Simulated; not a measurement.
Ga$_{2}$O$_{3}$ (corundum, space group No. 167) at seven volumes, the unnamed program at the PBE level (PAW), shape and atoms relaxed at each. One row is withheld.

```csv
V (Å³/atom),P (GPa),gap on the k-mesh (eV)
9.156,23.08,3.40
9.458,14.11,3.06
9.760,6.48,2.72
10.062,0.01,2.41
10.363,-5.49,2.11
10.665,?,?
10.967,-14.08,1.57
```

**Question.** Fit the shown pressures and predict the withheld one.

**Answer.** P = (3/2)B₀(x^(7/2) − x^(5/2))[1 + (3/4)(B′ − 4)(x − 1)] with x = (V₀/V)^(2/3). Least squares on the six rows gives V₀ = 10.062 Å³/atom, B₀ = 198 GPa, B′ = 4.45. At V = 10.665, x = 0.9619 and P = -10.13 GPa. The run itself gave -10.14 GPa.

**Question.** Do the same for the gap.

**Answer.** A parabola in y = ln(V/V₀) gives E_g = 2.41 + (-10.1)y + (4)y² eV; at y = 0.0582 that is 1.83 eV. The run gave 1.83 eV.

Space group R-3c (corundum). Symmetry was held in the PBE relaxation. Spin–orbit coupling is left out wherever it is not named.

Potentials: the earlier of the program's two PAW sets.
